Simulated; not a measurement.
SnF$_{4}$:
```
SnF4
1.0
   -2.03863     2.03863     3.93372
    2.03863    -2.03863     3.93372
    2.03863     2.03863    -3.93372
Sn F
1 4
Cartesian
  0.00000   0.00000   0.00000
  0.00000   0.00000   5.98040
  0.00000   0.00000   1.88704
  0.00000   2.03863   0.00000
  2.03863   0.00000   0.00000
```

Relaxed with r²SCAN in a plane-wave PAW code. Indices refer to the conventional cell of I4/mmm, a = b = 4.0773 Å, c = 7.8674 Å, α = β = γ = 90.00°.

Problem. Simulate the powder diffraction pattern (Cu Kα, λ = 1.54184 Å; lines above 1 %) up to 2θ = 90°.

Solution. Simulated powder pattern, Cu Kα, λ = 1.54184 Å (kinematic, ideal powder, no thermal factors, no anomalous dispersion; the 30 strongest lines at most, above 1 %, up to 2θ = 90°):

```csv
2θ (°),d (Å),I/Imax (%),hkl
22.60,3.934,30,(002)
24.59,3.620,100,(101)
31.02,2.883,26,(110)
38.72,2.325,3.5,(112)
40.92,2.206,22,(103)
44.44,2.039,26,(200)
46.15,1.967,11,(004)
50.42,1.810,13,(202)
51.44,1.776,26,(211)
56.65,1.625,9.1,(114)
61.99,1.497,13,(213)
63.36,1.468,7.7,(105)
64.66,1.442,7.3,(220)
66.00,1.415,14,(204)
69.44,1.354,5.0,(222)
70.29,1.339,5.0,(301)
72.02,1.311,1.2,(006)
73.44,1.289,4.2,(310)
77.98,1.225,1.8,(312)
79.42,1.207,3.1,(303)
80.65,1.191,7.6,(215)
83.07,1.163,6.6,(224)
87.06,1.119,5.7,(321)
88.70,1.103,2.7,(206)
```

The workflow started from a Materials Project entry (that database holds measured and hypothetical structures alike); the Crystallography Open Database files this formula in space group No. 139, but the cells were not matched. Its standing as an ambient phase is unchecked. The r²SCAN relaxation kept the symmetry of its start; its stability against distortions is not shown here. A crystal of weakly bound layers computed without a dispersion correction: the cell and the soft elastic constants depend strongly on that. Scalar-relativistic: spin–orbit coupling is off unless named, which matters more the heavier the elements.

Potentials: the later of the program's two PAW sets.
